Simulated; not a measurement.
## NbAs and its competing phases

Method: DFT PBE, scalar-relativistic, plane waves, PAW. Settings: cutoff 420 eV, Γ-centred meshes spaced at most about 0.3 Å⁻¹, and about 0.25 Å⁻¹ or finer for metals (2π included), Gaussian smearing. No spin polarisation.

Formation energies are uncorrected and refer to the elements' standard structures at the same level.

All energies are static (0 K, no zero-point motion). The reference form of As is held partly by dispersion forces, which this level lacks.

The competitors are the elements and 7 reference phases of this chemical system (from databases or known types: Nb2As, Nb3As, Nb4As3, Nb5As3, Nb7As4, NbAs, NbAs2), relaxed at the same level; other known phases may be missing.

The candidate was reached from: MgZn type (Pm-3m) distorted into a subgroup, changed on relaxing.

```
Nb As
1.0
     3.21742    0.00000    0.00000
     0.00000    3.21742    0.00000
     0.00000    0.00000    3.21742
Nb As
1 1
Cartesian
  0.0000 0.0000 0.0000
  1.6087 1.6087 1.6087
```

Task: Is it stable, and against what?

Result: Not the lowest form: another structure of the same formula lies lower. Its formation energy is -0.433 eV/atom. The lowest competing phase at this composition is this:

```tsv
phase	space group	source	share of atoms	ΔE_f (eV/atom)
NbAs	I4_1md (No. 109)	COD	1.0000	-0.691
```

The candidate lies 0.26 eV/atom above this phase. The candidate matches no cell in the subsets of the Crystallography Open Database and the Materials Project at hand. The margin is far too high for a likely synthesis. It has the caesium chloride type.
